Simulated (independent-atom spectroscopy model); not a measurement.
## Angle-resolved photoemission from 19 nm BaTiO₃ on GaAs

Model calculation of the angle-resolved photoelectron peak ratio of a uniform film on a substrate, with effective attenuation lengths from TPP-2M inelastic mean free paths (nominal band gaps) corrected for elastic scattering by the single-scattering albedo, Dirac-Hartree-Slater cross sections, magic-angle geometry in the dipole approximation. Angles are from the surface normal. Film BaTiO₃ (5.51 g/cm³) on GaAs (5.32 g/cm³), photon energy 5414.7 eV, peaks Ti 1s (film) and As 2p3/2 (substrate).

Attenuation lengths: 0.861 nm for the film peak in the film, 5.52 nm for the substrate peak in the film and 6.23 nm in the substrate.

The ratio is R = R∞·[1 − exp(−d/(L_f cos θ))]/exp(−d/(L_s cos θ)), with L_f and L_s the first two lengths and R∞ = 0.3779 the ratio of the bulk signals, which holds the third.

| emission angle (°) | film/substrate ratio |
| --- | --- |
| 0 | 11.8 |
| 10 | 12.5 |
| 20 | 14.8 |
| 30 | 20.2 |
| 40 | 33.9 |
| 45 | 49.3 |
| 50 | 80.3 |
| 55 | 153 |
